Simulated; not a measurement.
A run. Input:

Input:
```yaml
crystal:
  lattice:
    - [10.2030984525, 0.0, 0.0]
    - [0.0, 4.0331607902, 0.0]
    - [-2.6524556275, 0.0, 17.4399534638]
  atoms:
    - { symbol: Y, position: [0.1887818945, 0.75, 0.0201886254] }
    - { symbol: Y, position: [0.8112181055, 0.25, 0.9798113746] }
    - { symbol: Y, position: [0.1243305278, 0.75, 0.4301143595] }
    - { symbol: Y, position: [0.8756694722, 0.25, 0.5698856405] }
    - { symbol: Y, position: [0.8297293884, 0.75, 0.7814528529] }
    - { symbol: Y, position: [0.1702706116, 0.25, 0.2185471471] }
    - { symbol: Y, position: [0.1873247372, 0.75, 0.7204073714] }
    - { symbol: Y, position: [0.8126752628, 0.25, 0.2795926286] }
    - { symbol: Y, position: [0.486875454, 0.75, 0.3988983332] }
    - { symbol: Y, position: [0.513124546, 0.25, 0.6011016668] }
    - { symbol: Y, position: [0.5487343223, 0.75, 0.1147846696] }
    - { symbol: Y, position: [0.4512656777, 0.25, 0.8852153304] }
    - { symbol: S, position: [0.0516237006, 0.75, 0.5751954163] }
    - { symbol: S, position: [0.9483762994, 0.25, 0.4248045837] }
    - { symbol: S, position: [0.2693418926, 0.75, 0.8727274159] }
    - { symbol: S, position: [0.7306581074, 0.25, 0.1272725841] }
    - { symbol: S, position: [0.6155632096, 0.75, 0.967227052] }
    - { symbol: S, position: [0.3844367904, 0.25, 0.032772948] }
    - { symbol: S, position: [0.6383216473, 0.75, 0.282228457] }
    - { symbol: S, position: [0.3616783527, 0.25, 0.717771543] }
    - { symbol: S, position: [0.0072872197, 0.75, 0.2680029517] }
    - { symbol: S, position: [0.9927127803, 0.25, 0.7319970483] }
    - { symbol: S, position: [0.710337129, 0.75, 0.631171326] }
    - { symbol: S, position: [0.289662871, 0.25, 0.368828674] }
    - { symbol: S, position: [0.9507710361, 0.75, 0.9243081719] }
    - { symbol: S, position: [0.0492289639, 0.25, 0.0756918281] }
    - { symbol: S, position: [0.3185027558, 0.75, 0.1817426606] }
    - { symbol: S, position: [0.6814972442, 0.25, 0.8182573394] }
    - { symbol: S, position: [0.3678441422, 0.75, 0.5313743443] }
    - { symbol: S, position: [0.6321558578, 0.25, 0.4686256557] }
kpoints:
  mp_grid: { grid: [3, 7, 2] }
  band_path:
    path:
      - [[0.0, 0.0, 0.0], [0.0, 0.5, 0.0], [0.0, 0.5, 0.5], [0.0, 0.0, 0.5], [0.0, 0.0, 0.0], [-0.5, 0.0, 0.5], [-0.5, 0.5, 0.5], [0.0, 0.5, 0.0], [-0.5, 0.5, 0.0], [-0.5, 0.0, 0.0], [0.0, 0.0, 0.0]]  # Γ-Z-D-B-Γ-A-E-Z-C_2-Y_2-Γ
      - [VBM, CBM]
    npoints: 6
hamiltonian:
  xc: r2scan
  pseudopotentials: { kind: paw }
scf:
  n_extra_bands: 40
  convergence: { dr2_threshold: 0.0000000001 }
  occupations: { method: fixed }
checkpoint: { write: static.run }
output:
  forces: true
  stress: true
  eigenvalues: true
  cutoff_correction: 700 eV
  dos:
    e_range: [-15.0, 12.0]
    de: 0.05
    nscf_kmesh: { grid: [4, 10, 3] }
    projected: { site_lists: { cell: [S, Y] } }
```

Output (shortened):

```
Pseudopotential: Y, paw, valence charge 11
Pseudopotential: S, paw, valence charge 6
Functional definition: r2SCAN
Crystal: 30 atoms, lattice volume = 717.667 Å³
Basis set: ecut = 500 eV, 18211 PW (Γ), exchange–correlation on 300×120×540 points (64 copies of the dense FFT grid, shifted against one another)
Bands: 160, of which v1, the nominal top of the filled ones, is band 120 counted from 1 (119 counted from 0)
Symmetry: 4 space group operations
Space group: P21/m (ITA 11), of the structure as read, at distance tolerance 9.0e-5 Å
k-points: 16 of 42
SCF iter   1: F=—  HF=-62693.181940 eV  |F-HF|=—  |Δ(HF+E_count)|=         —  Δρ=5.57e-3  dr2=2.86e-1  dr2_τ=1.96e-1  ethr=1.77e-3  ⟨swp⟩=5.0  Hψ=7526  notcnv=0  defer=585
preconditioner: auto → Resta (q_TF=auto, 2.273 Å⁻¹)
SCF iter   2: F=—  HF=-62693.634557 eV  |F-HF|=—  |Δ(HF+E_count)|=   4.53e-1  Δρ=3.38e-3  dr2=9.62e-2  dr2_τ=2.27e-3  ethr=1.19e-4  ⟨swp⟩=2.1  Hψ=4121  notcnv=0  defer=607
SCF iter   3: F=—  HF=-62693.622344 eV  |F-HF|=—  |Δ(HF+E_count)|=   1.22e-2  Δρ=7.31e-4  dr2=5.24e-3  dr2_τ=3.57e-4  ethr=4.01e-5  ⟨swp⟩=3.0  Hψ=3804  notcnv=0  defer=608
SCF iter   4: F=—  HF=-62693.622203 eV  |F-HF|=—  |Δ(HF+E_count)|=   1.41e-4  Δρ=2.32e-4  dr2=7.87e-4  dr2_τ=8.30e-5  ethr=2.18e-6  ⟨swp⟩=2.0  Hψ=3196  notcnv=0  defer=608
SCF iter   5: F=—  HF=-62693.622125 eV  |F-HF|=—  |Δ(HF+E_count)|=   7.80e-5  Δρ=9.30e-5  dr2=1.32e-4  dr2_τ=1.76e-6  ethr=3.28e-7  ⟨swp⟩=2.0  Hψ=2808  notcnv=0  defer=593
SCF iter   6: F=—  HF=-62693.622117 eV  |F-HF|=—  |Δ(HF+E_count)|=   7.84e-6  Δρ=1.39e-5  dr2=3.67e-6  dr2_τ=1.45e-7  ethr=5.52e-8  ⟨swp⟩=2.9  Hψ=3662  notcnv=0  defer=552
SCF iter   7: F=—  HF=-62693.621878 eV  |F-HF|=—  |Δ(HF+E_count)|=   2.39e-4  Δρ=3.87e-6  dr2=2.61e-7  dr2_τ=1.94e-8  ethr=1.53e-9  ⟨swp⟩=2.0  Hψ=3407  notcnv=0  defer=554
SCF iter   8: F=—  HF=-62693.621878 eV  |F-HF|=—  |Δ(HF+E_count)|=   3.22e-8  Δρ=9.83e-7  dr2=1.02e-8  dr2_τ=6.75e-10  ethr=1.09e-10  ⟨swp⟩=2.0  Hψ=3048  notcnv=0  defer=554
SCF iter  10: F=-62693.621878 eV  HF=-62693.621878 eV  |F-HF|=1.46e-11  |Δ(HF+E_count)|=  2.33e-10  Δρ=5.42e-8  dr2=3.13e-11  dr2_τ=2.91e-12  ethr=1.00e-12  ⟨swp⟩=13.8  Hψ=14209  notcnv=0
SCF 1 converged in 10 iterations: F = -62693.621878 eV  dr2 = 3.13e-11
NSCF: frozen V_eff on 80 k-points
NSCF: frozen V_eff on 80 k-points
NSCF: frozen V_eff on 80 k-points
NSCF: frozen V_eff on 67 k-points
NSCF: frozen V_eff on 7 k-points
NSCF: frozen V_eff on 7 k-points
NSCF: frozen V_eff on 7 k-points
NSCF: frozen V_eff on 7 k-points
NSCF: frozen V_eff on 68 k-points
NSCF: frozen V_eff on 42 k-points
SCF converged after 10 iterations
Free energy (F): -62693.621878 eV
Harris-Foulkes:  -62693.621878 eV  (|F-HF|=1.46e-11)
Internal energy: -62693.621878 eV  (E = F + TS)
E sigma→0 (E₀):  -62693.621878 eV
Estimated correction to a cutoff of 700 eV: -0.037867 eV
Fermi energy:    7.108528 eV
--- Per-component energies (eV) ---
  E_band       = -1632.160869
  E_kinetic    = 5589.599240
  E_local      = -10081.595422  (includes V_loc(G=0)·N_el)
  E_nonlocal   = 1096.079536
  E_hartree    = 3310.819282
  E_xc         = -3695.099422
  E_vxc        = -4398.883984  (∫ρ·V_xc dr)
  E_paw        = -45068.584965  (= ΣΔE_a)
  E_vpaw       = -683.078934  (= ΣTr[D̂ρ^β])
  E_aug_tail   = 0.000057  (compensation charges beyond the density's cutoff)
  E_vtau       = 224.080067  (kinetic-family band-sum trace: ∫τ·v_τ [+ j·A + Jᵃ·Aᵃ] dr)
  E_ewald      = -13841.016940
  E_core_change = -3.823243  (= ΣΔE_core)
  E_smearing   =  0.000000  (= −TS)
  E_closure    =  0.000000  (closes the sum)
  Σ components = -62693.621878   (vs F -62693.621878, Δ=0.00e0)
  [band-id]    e_kinetic+e_local+e_nonlocal+2·e_hartree+e_vxc+e_vpaw+e_augmentation_tail+e_vtau = -1632.160877   (vs E_band -1632.160869, Δ=-8.16e-6)
--- Forces (eV/Å), atoms counted from 1 ---
  atom   1  Y      0.00027537     0.00000000     0.00022813
  atom   2  Y     -0.00027537     0.00000000    -0.00022813
  atom   3  Y     -0.00007749     0.00000000    -0.00320778
  atom   4  Y      0.00007749     0.00000000     0.00320778
  atom   5  Y      0.00121351     0.00000000     0.00305588
  atom   6  Y     -0.00121351     0.00000000    -0.00305588
  atom   7  Y      0.00004965     0.00000000     0.00121705
  atom   8  Y     -0.00004965     0.00000000    -0.00121705
  atom   9  Y      0.00149868     0.00000000     0.00189721
  atom  10  Y     -0.00149868     0.00000000    -0.00189721
  atom  11  Y      0.00032810     0.00000000    -0.00218216
  atom  12  Y     -0.00032810     0.00000000     0.00218216
  atom  13  S     -0.00374198     0.00000000     0.00118899
  atom  14  S      0.00374198     0.00000000    -0.00118899
  atom  15  S      0.00188427     0.00000000    -0.00070364
  atom  16  S     -0.00188427     0.00000000     0.00070364
  atom  17  S      0.00374398     0.00000000     0.00231898
  atom  18  S     -0.00374398     0.00000000    -0.00231898
  atom  19  S     -0.00296618     0.00000000     0.00199221
  atom  20  S      0.00296618     0.00000000    -0.00199221
  atom  21  S     -0.00131983     0.00000000     0.00381314
  atom  22  S      0.00131983     0.00000000    -0.00381314
  atom  23  S     -0.00136134     0.00000000    -0.00157349
  atom  24  S      0.00136134     0.00000000     0.00157349
  atom  25  S      0.00433990     0.00000000     0.00016553
  atom  26  S     -0.00433990     0.00000000    -0.00016553
  atom  27  S      0.00323987     0.00000000    -0.00260163
  atom  28  S     -0.00323987     0.00000000     0.00260163
  atom  29  S     -0.00142358     0.00000000    -0.00155592
  atom  30  S      0.00142358     0.00000000     0.00155592
  max |Σ_I F_I| component: 4.34e-19 eV/Å
--- Stress (GPa, compression-positive) ---
       -0.006804       0.000000       0.002864
        0.000000      -0.002051       0.000000
        0.002864       0.000000       0.007168
  P = ⅓ Tr σ = -0.0006 GPa (-0.006 kbar)
--- Band table (eV; the first three rows and the last of 16) ---
  k-point 0: bands = ["-36.5502", "-36.5451", "-36.4505", "-36.4477", "-36.3457", "-36.3457", "-36.1304", "-36.1289", "-36.0667", "-36.0666", "-36.0308", "-36.0283", "-15.9593", "-15.9372", "-15.9053", "-15.8418", "-15.8346", "-15.8154", "-15.8088", …
  k-point 1: bands = ["-36.5502", "-36.5451", "-36.4505", "-36.4477", "-36.3457", "-36.3457", "-36.1304", "-36.1289", "-36.0667", "-36.0666", "-36.0308", "-36.0283", "-15.9593", "-15.9372", "-15.9053", "-15.8418", "-15.8346", "-15.8154", "-15.8088", …
  k-point 2: bands = ["-36.5488", "-36.5443", "-36.4493", "-36.4468", "-36.3446", "-36.3446", "-36.1293", "-36.1279", "-36.0655", "-36.0655", "-36.0297", "-36.0274", "-15.9532", "-15.9292", "-15.9012", "-15.8664", "-15.8398", "-15.8389", "-15.8077", …
  k-point 15: bands = ["-36.5428", "-36.5417", "-36.4442", "-36.4435", "-36.3403", "-36.3403", "-36.1246", "-36.1242", "-36.0608", "-36.0608", "-36.0247", "-36.0241", "-15.9787", "-15.9759", "-15.8989", "-15.8980", "-15.8854", "-15.8841", "-15.8605", …
```

Cost: very roughly 40 core-minutes on shared cores.

Space group P2_1/m. The first step of the workflow began from a Materials Project structure, measured or hypothetical; the Crystallography Open Database files this formula in space group No. 11, but the cells were not matched. Its standing as an ambient phase is unchecked. The r²SCAN relaxation kept the symmetry of its start; its stability against distortions is not shown here. The run is not spin-polarised. Scalar-relativistic: spin–orbit coupling is off unless named, which matters more the heavier the elements.

Potentials: the later of the program's two PAW sets.

The program is a plane-wave DFT code.
